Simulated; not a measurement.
K₂PtCl₄:
```
K2PtCl4
1.0
    7.10398     0.00000     0.00000
    0.00000     7.10398     0.00000
    0.00000     0.00000     4.21440
K Pt Cl
2 1 4
Direct
  0.00000   0.50000   0.50000
  0.50000   0.00000   0.50000
  0.00000   0.00000   0.00000
  0.22967   0.77033   0.00000
  0.77033   0.22967   0.00000
  0.22967   0.22967   0.00000
  0.77033   0.77033   0.00000
```

Relaxed with HSE06. Special points in fractions of this cell's reciprocal vectors: Γ (0.000, 0.000, 0.000); X (0.000, 0.500, 0.000); M (0.500, 0.500, 0.000); Z (0.000, 0.000, 0.500); R (0.000, 0.500, 0.500); A (0.500, 0.500, 0.500).

List the band energies nearest the valence-band maximum at these points for HSE06 in a plane-wave PAW code.

In eV from the valence-band maximum; about four levels below and three above (degenerate sets whole), none deeper than 8.9 eV; points with the same levels are listed once.

| k | below | above |
|---|---|---|
| Γ | -1.07 -0.75 -0.06 -0.06 | 4.40 5.15 6.74 |
| X | -1.05 -0.48 -0.09 0.00 | 4.07 6.39 6.50 |
| M | -1.02 -0.16 -0.02 -0.02 | 3.47 7.18 7.18 |
| Z | -0.57 -0.27 -0.27 -0.07 | 4.43 5.50 7.01 |
| R | -0.41 -0.37 -0.25 -0.04 | 4.13 5.96 7.65 |
| A | -0.33 -0.33 -0.23 -0.03 | 3.66 6.24 8.02 |

Space group P4/mmm. The first step of the workflow began from a Materials Project structure, measured or hypothetical; the Crystallography Open Database files this formula in space group No. 123, but the cells were not matched. Whether it is the stable phase at ambient conditions was not checked. The HSE06 relaxation kept the symmetry of its start; its stability against distortions is not shown here. No spin polarisation was allowed. The hybrid was solved on a coarse mesh, the path and, where they were found, the r²SCAN edge points; its band edges are the extreme levels among these. Spin–orbit coupling is left out wherever it is not named.

Potentials: the later of the program's two PAW sets.
